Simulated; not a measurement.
ScS (rock salt, Fm-3m) at seven volumes, PBE in a plane-wave PAW code, scaled uniformly. One row is withheld.

```
V (Å³/atom)  P (GPa)
-----------  -------
16.155         11.49
16.687             ?
17.220          3.25
17.753          0.01
18.285         -2.75
18.818         -5.11
19.350         -7.12
```

**Question.** Fit the shown pressures and predict the withheld one.

**Answer.** P = (3/2)B₀(x^(7/2) − x^(5/2))[1 + (3/4)(B′ − 4)(x − 1)] with x = (V₀/V)^(2/3). Least squares on the six rows gives V₀ = 17.755 Å³/atom, B₀ = 99.4 GPa, B′ = 4.27. At V = 16.687, x = 1.0422 and P = 7.04 GPa. The run itself gave 7.04 GPa.

The workflow started from an entry of the Crystallography Open Database (COD). Whether it is the stable phase at ambient conditions was not checked. The cell was relaxed with PBE under the symmetry of its start; its stability against distortions is not shown here. The run is not spin-polarised.

Potentials: the later of the program's two PAW sets.
